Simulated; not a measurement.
Bi$_{2}$S$_{3}$:
```xyz
5
Lattice="3.9962 0.0000 0.0000 -1.9981 3.4608 0.0000 0.0000 0.0000 9.5513" Properties=species:S:1:pos:R:3 pbc="T T T"
Bi     0.0000     2.3072     1.8482
Bi     1.9981     1.1536     7.7032
S      0.0000     0.0000     0.0000
S      0.0000     2.3072     6.2641
S      1.9981     1.1536     3.2873
```

Relaxed with PBEsol. Special points in fractions of this cell's reciprocal vectors: Γ (0.000, 0.000, 0.000); M (0.500, 0.000, 0.000); K (0.333, 0.333, 0.000); A (0.000, 0.000, 0.500); L (0.500, 0.000, 0.500); H (0.333, 0.333, 0.500).

Question: List the band energies nearest the valence-band maximum at these points for the unnamed program at the PBEsol level (PAW).

Answer: In eV from the valence-band maximum; about four levels below and three above (degenerate sets whole), none deeper than 8.9 eV; points with the same levels are listed once.

```csv
k,below,above
Γ,-1.61 -1.20 -1.20 0.00,0.77 2.20 2.20
M,-2.27 -1.72 -1.41 -0.48,1.70 3.09 3.20
K,-2.28 -2.28 -1.61 -0.92 -0.92,2.13 3.33 3.33
A,-1.28 -1.28 -1.08 -0.23,0.78 2.17 2.17
L,-1.74 -1.25 -1.13 -0.97,1.35 2.79 3.13
H,-2.87 -2.87 -1.89 -0.34 -0.34,2.75 3.06 3.06
```

Space group P-3m1 (La2O3 or Ni2Al3 type). A made-up cell: these elements were put on the sites of a structure type; neither database checked (COD, Materials Project) lists it. COD files the formula under space group No. 62. Whether it is the stable phase at ambient conditions was not checked. The PBEsol relaxation kept the symmetry of its start; whether a distortion lowers the energy is not shown. Scalar-relativistic: spin–orbit coupling is off unless named, which matters more the heavier the elements.

Potentials: the earlier of the program's two PAW sets. The files were generated under PBE; for other functionals the program regenerates the frozen cores, and for LDA and PBEsol the local potential too.
